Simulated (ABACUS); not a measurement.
Consider a self-consistent single point of SiC (P2_1, 8 atoms in the cell; from Materials Project mp-11714, changed as shown).

```
CELL_PARAMETERS angstrom
      3.10431     0.00000     0.00000
     -1.56783     2.71557     0.00000
      0.00000     0.00000    10.26703
ATOMIC_POSITIONS crystal
  Si 0.66667 0.33333 0.93784
  Si 0.33333 0.66667 0.43784
  Si 0.00000 0.00000 0.68789
  Si 0.00000 0.00000 0.18789
  C  0.66667 0.33333 0.74980
  C  0.33333 0.66667 0.24980
  C  0.00000 0.00000 0.50046
  C  0.00000 0.00000 0.00046
```

Level of theory: LDA (PW92), PseudoDojo 0.4 standard norm-conserving LDA (tails mended) pseudopotentials (plane waves; ABACUS 3.10.1).

ABACUS settings:

```
key                                                                   value
---------------  ----------------------------------------------------------
KPT                                                     Gamma 10 10 3 0 0 0
basis_type                                                               pw
dft_functional                                                        PWLDA
ecutwfc                                                               82 Ry
smearing_method                                                       fixed
potentials       PseudoDojo 0.4 standard norm-conserving LDA (tails mended)
symmetry                                                                  1
symmetry_prec                                                         1e-05
ks_solver                                                      dav_subspace
scf_nmax                                                                100
scf_thr                                                          1.0e-09 Ry
mixing_type                                                         broyden
```

Results:

| Item | Result |
|---|---|
| Number of valence electrons | 32 |
| Number of bands | 26 |
| Number of k-points after the program's reduction | 104 |
| Number of plane waves (most at a k-point) | 7384 |
| Number of SCF iterations | 9 |
| FFT grid | 36 × 36 × 120 |
| Free energy E − TS | -1122.6899 eV |
| Pressure | -13.53 GPa |
| Largest force (vector length) | 0.088 eV/Å |

Forces (eV/Å):
```csv
atom,Fx,Fy,Fz
Si1,0.031,0.050,-0.009
Si2,-0.031,-0.050,-0.009
Si3,-0.030,-0.048,-0.042
Si4,0.030,0.048,-0.042
C5,0.043,0.071,0.027
C6,-0.043,-0.071,0.027
C7,0.029,0.046,0.025
C8,-0.029,-0.046,0.025
```

Stress (GPa, positive for compression):
```
-10.66    1.21    0.00
  1.21  -14.84    0.00
  0.00    0.00  -15.10
```

For comparison: a first run was changed to give this one (lattice vector a scaled by 0.99), and from it to this one the free energy falls by 8.6 meV/atom, the pressure goes from -15.28 to -13.53 GPa and the largest force goes from 0.022 to 0.088 eV/Å.

The structure comes from a collection of computed structures, made at another level of theory; the collection holds predicted forms beside known ones. Its lattice was then scaled.

Cost on one core: around 9 core-minutes (rough).

“Tails mended”: in these copies of the files the far tail of each local potential was reset to the Coulomb form.
